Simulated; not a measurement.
A plane-wave DFT run (scalar-relativistic PAW potentials unless the input names others): input and command.

```yaml
crystal:
  lattice:
    - [0.0, 4.1293579506, 4.1293579506]
    - [4.1293579506, 0.0, 4.1293579506]
    - [4.1293579506, 4.1293579506, 0.0]
  atoms:
    - { symbol: Ba, position: [0.25, 0.25, 0.25] }
    - { symbol: Ca, position: [0.75, 0.75, 0.75] }
    - { symbol: Zr, position: [0.5, 0.5, 0.5] }
    - { symbol: Hf, position: [0.0, 0.0, 0.0] }
    - { symbol: O, position: [0.7455298745, 0.2823032891, 0.2163215817] }
    - { symbol: O, position: [0.2623568442, 0.7376431558, 0.7637319734] }
    - { symbol: O, position: [0.7467442053, 0.7546309239, 0.2592856579] }
    - { symbol: O, position: [0.2592856579, 0.2393392129, 0.7467442053] }
    - { symbol: O, position: [0.2262948042, 0.759788614, 0.2723300666] }
    - { symbol: O, position: [0.759788614, 0.2262948042, 0.7415865152] }
basis:
  ecutwfc: 420
kpoints:
  mp_grid: { grid: [6, 6, 6] }
hamiltonian:
  xc: pbesol
scf:
  occupations: { method: gaussian, width: 0.05 }
  max_iter: 80
output:
  forces: true
  eigenvalues: true
  stress: true
magnetization:
  spin_polarized: many
```

```bash
dft run input.yaml --threads 2 --pin off --max-ram 5120MiB --backend cpu --events-out ev --progress --plain --runs-dir out
```

What is wrong with this input?

The program refuses it, because of a value of the wrong type (magnetization.spin_polarized: not typed → "many"). Without that key it is accepted.

Abridged log:
```
Error: YAML parse error: error: line 31 column 19: invalid boolean (strict mode expects true/false)
  --> <input>:31:19
   |
29 |   stress: true
30 | magnetization:
31 |   spin_polarized: many
   |                   ^ invalid boolean (strict mode expects true/false)
```